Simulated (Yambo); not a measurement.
Yambo run on SiO2 (space group P6_3/mmc, No. 194). The wavefunctions are norm-conserving LDA (Quantum ESPRESSO, 84 Ry, scalar-relativistic) ones on a 3×3×2 mesh (32 occupied bands); a = b = 5.233 Å, c = 8.540 Å, α = β = 90.00°, γ = 120.00°.

Yambo input:

```
rim_cut
HF_and_locXC
RandQpts= 1000000
RandGvec= 1 Ry
EXXRLvcs= 84 Ry
VXCRLvcs= 336 Ry
% QPkrange
 1 | 1 | 32 | 33 |
 2 | 2 | 32 | 33 |
 5 | 5 | 32 | 33 |
 6 | 6 | 32 | 33 |
%
```

k points by index: 1 = Γ, 2 = A, 5 = K, 6 = H.

Table of the .hf output:

```
#    K-point    Band    Eo [eV]    Ehf [eV]    Vxc [eV]    Vnlxc [eV]
#
    1    32    0.000000    -5.963991    -20.06925    -26.03325
    1    33    5.355070    9.335609    -8.164499    -4.183960
    2    32    -0.003024    -5.969278    -20.06191    -26.02816
    2    33    6.107391    10.15032    -8.532187    -4.489256
    5    32    -0.213313    -6.195725    -19.78716    -25.76957
    5    33    8.064493    11.72961    -7.355309    -3.690192
    6    32    -0.604844    -6.682705    -19.36546    -25.44332
    6    33    8.245029    11.98095    -7.140543    -3.404620
```
Exchange alone, without screening.

Geometry of the Materials Project entry, not relaxed at this level.

This is not the ordinary phase of the substance.
